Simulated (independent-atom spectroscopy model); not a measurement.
Calculated thin-foil intensities (RBEB ionisation, xraylib yields and rates) for an ideal detector. Only a fixed set of main lines is modelled (Kα, Kβ; from Sc Lℓ, Lη, Lα, Lβ1-4,6,15, Lγ1-3; from Gd Mα and Mβ, which are rough), and Siegbahn partners within 80 eV are merged at their weighted mean. Lines under 0.5 % are left out. Conditions: 200 keV beam, spectrum up to 20 keV.

Q: Every element of the compound shows at least one peak. Which elements are present, and in what ratio?

```
energy (keV)  relative intensity
       0.395                 3.4
       0.401                 1.2
       0.452                 8.3
       0.458                 3.1
       0.525                 4.7
       0.529                 1.1
       3.313                36.1
       3.485                 3.8
       3.590                 4.2
       3.780                 1.3
       3.936               100.0
       4.221                45.0
       4.292                18.5
       4.371                0.81
       4.508                14.0
       4.509                37.6
       4.803                 6.4
       4.932                 4.9
       5.065                 4.0
```

In this model the signal per atom, relative to the largest, is 1.00 for the peak at 4.509, 0.497 for the peak at 0.525, 0.961 for the peak at 3.313, 0.887 for the peak at 3.936.

A: K₄Ti₄I₁₂O. Assignments: 0.395 Ti Lℓ, 0.401 Ti Lη, 0.452 Ti Lα1,2, 0.458 Ti Lβ1, 0.525 O Kα1,2, 0.529 Ti Lβ3,4, 3.313 K Kα1,2, 3.485 I Lℓ, 3.590 K Kβ1,3, 3.780 I Lη, 3.936 I Lα1,2, 4.221 I Lβ1, 4.292 I Lβ3,4, 4.371 I Lβ6, 4.508 I Lβ2,15, 4.509 Ti Kα1,2, 4.803 I Lγ1, 4.932 Ti Kβ1,3, 5.065 I Lγ2,3. Intensity over signal per atom gives Ti 37.6/1.00 ≈ 38, O 4.7/0.497 ≈ 9.4, K 36.1/0.961 ≈ 38, I 100.0/0.887 ≈ 110, in the ratio 4 : 1 : 4 : 12.
